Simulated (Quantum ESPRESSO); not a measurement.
pw.x input (Quantum ESPRESSO 7.5; PBE, PseudoDojo stringent norm-conserving files, scalar-relativistic):

```
&CONTROL
  calculation = 'scf'
  pseudo_dir = './pseudo'
  outdir = './out'
  tprnfor = .true.
  tstress = .true.
/
&SYSTEM
  ibrav = 0
  nat = 6
  ntyp = 2
  ecutwfc = 124.0
  ecutrho = 496.0
  occupations = 'smearing'
  smearing = 'fd'
  degauss = 0.002
  nbnd = 40
/
&ELECTRONS
  conv_thr = 6e-10
/
ATOMIC_SPECIES
S 32.0600 S.upf
Ge 72.6300 Ge.upf
CELL_PARAMETERS angstrom
  3.488273028000   0.000000000000   0.000000000000
  0.000000000000   3.488273028000   0.000000000000
  0.000000000000   0.000000000000  10.826002023000
ATOMIC_POSITIONS crystal
S   0.000000000000   0.500000000000   0.868486405400
S   0.000000000000   0.500000000000   0.368486405400
S   0.500000000000   0.000000000000   0.631513594600
S   0.500000000000   0.000000000000   0.131513594600
Ge   0.000000000000   0.000000000000   0.500000000000
Ge   0.500000000000   0.500000000000   0.000000000000
K_POINTS automatic
8 8 4 0 0 0
```

End of the output:

```

[...]
     the Fermi energy is     6.9631 ev
!    total energy              =   -1206.72665427 Ry
     estimated scf accuracy    <          2.9E-10 Ry
     smearing contrib. (-TS)   =      -0.00000000 Ry
     internal energy E=F+TS    =   -1206.72665427 Ry
     The total energy is F=E-TS. E is the sum of the following terms:
     one-electron contribution =   -1215.35793682 Ry
     hartree contribution      =     599.22389920 Ry
     xc contribution           =    -135.29259964 Ry
     ewald contribution        =    -455.30001701 Ry
     convergence has been achieved in   9 iterations
     Forces acting on atoms (cartesian axes, Ry/au):
     atom    1 type  1   force =     0.00000000    0.00000000    0.00094283
     atom    2 type  1   force =     0.00000000    0.00000000    0.00094283
     atom    3 type  1   force =     0.00000000    0.00000000   -0.00094283
     atom    4 type  1   force =     0.00000000    0.00000000   -0.00094283
     atom    5 type  2   force =     0.00000000    0.00000000    0.00000000
     atom    6 type  2   force =     0.00000000    0.00000000   -0.00000000
     Total force =     0.001886     Total SCF correction =     0.000045
     Computing stress (Cartesian axis) and pressure
          total   stress  (Ry/bohr**3)                   (kbar)     P=       21.21
   0.00014275   0.00000000   0.00000000           21.00        0.00        0.00
   0.00000000   0.00014275   0.00000000            0.00       21.00        0.00
   0.00000000   0.00000000   0.00014711            0.00        0.00       21.64
```
In a gapped system the printed Fermi energy is only some level inside the gap.

Spin-orbit coupling is not included.

Geometry relaxed with PBE+D3(BJ).
